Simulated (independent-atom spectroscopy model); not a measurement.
# Lu₂Sn₂O₇: electron backscattering and penetration

Material: Lu₂Sn₂O₇, density 8.588 g/cm³ (from a DFT-relaxed cell). Simulated by single-scattering Monte Carlo in a thick homogeneous target (6000 tracks per energy, so values carry statistical noise): Dirac partial-wave elastic cross sections of free atoms and continuous slowing down by the Joy-Luo formula, without straggling or secondary electrons. Tracks are followed down to 3 % of the beam energy or 100 eV, whichever is larger.

Input settings:

```yaml
task: "sem"
elements: ["Lu", "Sn", "O"]
counts: [2, 2, 7]
density: 8.588   # g/cm^3
beam_energy: [3, 5, 10]   # keV
tilt: 30   # deg
```

Beam tilt 30° from the normal.

```
beam (keV)  backscatter coefficient  mean exit energy / beam energy  depth holding 99 % of tracks (nm)  median deposition depth (nm)  radius holding 90 % of exits (nm)
         3                     0.40                            0.72                                 61                            17                                 30
         5                     0.40                            0.72                                130                            36                                 65
        10                     0.42                            0.74                                360                           100                                200
```

Run: 0.45 s of CPU time on 1 thread of Intel(R) Xeon(R) Processor @ 2.60GHz (shared host), peak memory 0.87 GiB.
